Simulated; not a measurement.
WS₂:
```
WS2
1.0
    1.58670     0.91608     6.27180
   -1.58670     0.91608     6.27180
    0.00000    -1.83216     6.27180
W S
1 2
Direct
  0.99933   0.99933   0.99933
  0.58310   0.58310   0.58310
  0.74887   0.74887   0.74887
```

Relaxed with r²SCAN+D4.

Question: Give charges and volumes of the independent atoms from Bader basins, r²SCAN+D4 in a plane-wave PAW code.

Answer: 

```json
[
 {"atom": "W1", "Bader charge (e)": "+1.46", "Bader volume (Å³)": "12.7"},
 {"atom": "S2", "Bader charge (e)": "-0.73", "Bader volume (Å³)": "21.0"},
 {"atom": "S3", "Bader charge (e)": "-0.73", "Bader volume (Å³)": "21.0"}
]
```

Space group R3m. The workflow started from a Materials Project entry (that database holds measured and hypothetical structures alike); the Crystallography Open Database files this formula in space group No. 160, but the cells were not matched. It is not the phase usual at ambient conditions (space group No. 194). The r²SCAN+D4 relaxation kept the symmetry of its start; its stability against distortions is not shown here. No spin polarisation was allowed. Scalar-relativistic: spin–orbit coupling is off unless named, which matters more the heavier the elements.

Potentials: the later of the program's two PAW sets.
